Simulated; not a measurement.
SnTe (rock salt)

```xyz
2
Lattice="0.0000 3.2046 3.2046 3.2046 0.0000 3.2046 3.2046 3.2046 0.0000" Properties=species:S:1:pos:R:3 pbc="T T T"
Te     0.0000     0.0000     0.0000
Sn     3.2046     3.2046     3.2046
```

Scan: atom 1 (Te, nearest neighbour Sn at 3.205 Å; its periodic images, 4.5 Å or more away, move with it) is displaced along Cartesian x, direction (1.000, 0.000, 0.000) in Cartesian axes, by s. The other atoms stay.

Method: PBE (plane waves to 420 eV, PAW, scalar-relativistic). k mesh 10×10×10 (Γ-centred), Fermi-Dirac smearing 0.05 eV. The energy includes the smearing's −TS. SnTe was relaxed with its symmetry unable to fall. Spin-orbit coupling is left out, though Te is heavy. The PAW data are the program's earlier set. ΔE is measured from the undisplaced structure.

```json
[
 {"s (Å)": "-0.640", "ΔE (meV/cell)": "495.3"},
 {"s (Å)": "-0.512", "ΔE (meV/cell)": "210.6"},
 {"s (Å)": "-0.384", "ΔE (meV/cell)": "withheld"},
 {"s (Å)": "-0.256", "ΔE (meV/cell)": "10.9"},
 {"s (Å)": "-0.128", "ΔE (meV/cell)": "-0.8"},
 {"s (Å)": "0.000", "ΔE (meV/cell)": "0.0"},
 {"s (Å)": "0.128", "ΔE (meV/cell)": "-0.8"},
 {"s (Å)": "0.256", "ΔE (meV/cell)": "10.9"},
 {"s (Å)": "0.384", "ΔE (meV/cell)": "withheld"},
 {"s (Å)": "0.512", "ΔE (meV/cell)": "210.6"},
 {"s (Å)": "0.640", "ΔE (meV/cell)": "495.3"}
]
```

Problem. Fit an even polynomial form (powers 2, 4, 6) to the given rows and predict ΔE at s = 0.384.

Solution. Least squares on the 9 given rows: ΔE = (-75.34)·s² + (3737)·s⁴ + (-1467)·s⁶, in meV/cell with s in Å; root-mean-square residual 0.28 meV/cell. At 0.384 the fit gives 65.4 meV/cell; the calculation gives 67.4 meV/cell, so the interpolation is off by -2.0 (-3.0 %). The quadratic term alone would give -11.1 meV/cell: it is negative, as the undisplaced cell is unstable along this move.

(For displaced atoms, the force is minus the slope of the energy, and its curvature is a force constant, which sets phonon frequencies.)
